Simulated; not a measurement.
**NaC₃S: reading a single point**

```
CELL_PARAMETERS angstrom
2.55603 4.42718 0.00000
-2.55603 4.42718 0.00000
0.00000 -2.95145 5.12139
ATOMIC_POSITIONS crystal
Na 0.63910 0.63910 0.91730
Na 0.36090 0.36090 0.08270
S 0.83904 0.83904 0.51712
S 0.16096 0.16096 0.48288
C 0.80990 0.04130 0.29140
C 0.44020 0.80990 0.29140
C 0.04130 0.44020 0.29140
C 0.19010 0.95870 0.70860
C 0.55980 0.19010 0.70860
C 0.95870 0.55980 0.70860
```

Single point with PBE, no spin polarisation. Cutoff 420 eV, PAW datasets, 6×6×6 Γ-centred k mesh, cold filling (width 0.0276 eV).

(1) Where is the largest force?

(2) Is it stable against the elements?

(3) Is the cell too large or too small?

(4) What happens at the Fermi level?

Origin: a known structure type with other elements, at an estimated volume, so it need not be a known compound. Caveats: many states at the Fermi level without spin polarisation, so a magnetic state may lie lower; atoms or cell far from equilibrium.

Answers

(1) The largest is on C5 (and as large on other atoms): 2.30 eV/Å, components (1.18, 0.40, 1.93). It makes 43° with the line to a nearest neighbour, S4 at 1.90 Å, pointing towards it.

(2) 2.49 eV an atom against the elements' usual phases (free molecules for gases, crystals otherwise, with no correction for O₂ or N₂), so at this geometry it isn't bound against them. Relaxing would lower it.

(3) The pressure is 1.5 GPa (compression positive), so with the atoms held at these fractions the cell would first expand; the forces are large, so a full relaxation may end otherwise. The principal stresses -1.4, 3.0, 3.0 GPa differ, so its shape would change too.

(4) It is a metal, with about 5.6 states/eV a cell as the mean within 0.25 eV of the Fermi level, mostly C p (91 %).

Time and hardware: the run behind this (10 atoms in its input) took 1.7 min of wall time on one thread (processor not recorded). The program was a development build.
